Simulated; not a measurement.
## Formation energy of AuCu3-type PaZn3

Level of theory: DFT, PBEsol, scalar-relativistic, collinear spin; plane waves to 420 eV with PAW datasets, Γ-centred 8×8×8 mesh, 0.05 eV Gaussian smearing; PAW files: the program's generated set soft_2.

The start was a prototype's sites filled with these elements, not a measured cell.

It takes space group Pm-3m (No. 221, cubic). The conventional cell has a = 4.217 Å, b = 4.217 Å, c = 4.217 Å, α = 90.00°, β = 90.00°, γ = 90.00°. Pa (site symmetry m-3m) has 12 Zn at 2.98 Å as nearest neighbours. Zn (site symmetry 4/mmm) has 4 Pa at 2.98 Å and 8 Zn at 2.98 Å as nearest neighbours. (Neighbours are counted to 15 % beyond the shortest distance.)

The elements were computed in their standard states with the same datasets, cutoff and functional (metals past bismuth relaxed, though not below 94.5 % of their measured volumes, the rest of the way estimated from pressure and bulk modulus). The compound's run is ferromagnetic, with site spin moments Pa 0.38 μB. Absolute energies hang on the potentials; compare differences alone.

Energy of the relaxed cell (4 atoms, smearing extrapolated to zero): -23308.868 eV. Elements, in eV/atom: Pa -13466.883, Zn -3280.906.

Task: What is the formation energy?

Result: [-23308.868 − (1 × -13466.883 + 3 × -3280.906)] / 4 = 0.18 eV/atom, or 18 kJ per mole of atoms.

The value is for 0 K, without zero-point energy. A positive value means that this structure is unstable even against the elements at this level.

Scalar-relativistic only: spin–orbit splittings of the heavy atoms' levels are missing. The run wasn't fully tested for a lower electronic state. Site moments are of spin, integrated over atomic spheres. Only parallel moments were tried, so the real magnetic order may be another.

Time and hardware: 5 of the runs behind this (inputs of 4 atoms) took 12 to 28 s of wall time each (median 15 s), on 4 threads (processor not recorded). The program was a development build.
